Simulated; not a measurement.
## Trial structures of BaZnCl₄

BaZnCl₄ was placed in 5 structures, borrowed from other compounds or built from prototypes, and relaxed with PBEsol and then r2SCAN+rVV10, symmetry kept. Energies are static, from a final single point; gaps are the least over its mesh and special points. Computed values alone, no measurements; non-magnetic cells, some hypothetical.

```tsv
start	ends in	volume (Å³/atom)	energy, r2SCAN+rVV10 (meV/atom)	gap, r2SCAN+rVV10 (eV)	shaken (PBEsol)
RbAlF4 type (No. 123)	P4/mmm	28.36	361	1.64	falls 294 meV
WOF4 type (No. 79)	I4	30.67	305	3.02	falls 279 meV
AlSbO4 type (No. 65)	Cmmm	28.71	152	3.55	falls 145 meV
InPS4 type (No. 82)	I-4	24.80	0	4.94	falls 60 meV
BaSrI4 type (No. 166)	R-3m	24.48	180	3.14	falls 229 meV
```
Energies count from the lowest cell; the last column tells what a randomly displaced small cell does when relaxed without symmetry, which tests only the distortions that fit it.

Of the symmetric cells the lowest is the one started from InPS4 type (No. 82), which ends in I-4 (No. 82), 152 meV an atom below the next (AlSbO4 type (No. 65)). Other structures, not tried here, could lie lower.

The falls are PBEsol's, in meV an atom on the shaken cell's own mesh; a cell that falls isn't a minimum, and its place in the table may change once it distorts.

The cells in order of energy (the first three):
- InPS4 type (No. 82): I-4, 24.80 Å³ an atom. Around Ba lie 12 Cl at 3.35–3.57 Å; around Zn lie 4 Cl at 2.25 Å; around Cl lie 1 Zn at 2.25 Å and 3 Ba at 3.35–3.57 Å.
- AlSbO4 type (No. 65): Cmmm, 28.71 Å³ an atom. Ba has 6 Cl at 3.01–3.02 Å; Zn has 6 Cl at 2.35–2.60 Å; Cl has 1 Zn at 2.35 Å and 2 Ba at 3.01 Å; Cl has 2 Zn at 2.60 Å and 1 Ba at 3.02 Å.
- BaSrI4 type (No. 166): R-3m, 24.48 Å³ an atom. 

The lowest symmetric cell:
```
Ba Zn Cl
1.0
    -3.95535    3.95535    2.37820
     3.95535   -3.95535    2.37820
     3.95535    3.95535   -2.37820
Ba Zn Cl
1 1 4
Cartesian
  0.0000 0.0000 0.0000
  0.0000 3.9553 1.1891
  4.7934 1.7305 -0.0225
  -0.8381 2.2249 2.3557
  2.2249 0.8381 2.4007
  1.7305 3.1172 0.0225
```

Spin-orbit coupling is left out.

Wall time of the runs with 6 atoms in the input: r2SCAN+rVV10 single point (5 runs), 33 to 81 s each; r2SCAN+rVV10 relaxation (5 runs), 2.2 to 5.5 min each; PBEsol relaxation (10 runs), 45 s to 8.7 min each. They ran on 2 threads of AMD EPYC (Zen 3). Launch command: `dft run input.yaml --threads 2 --pin off --max-ram 2211MiB --backend cpu --events-out ev --progress --plain --runs-dir out`. This isn't a like-for-like benchmark. The hosts were shared, so the times are rough. The program was a development build.
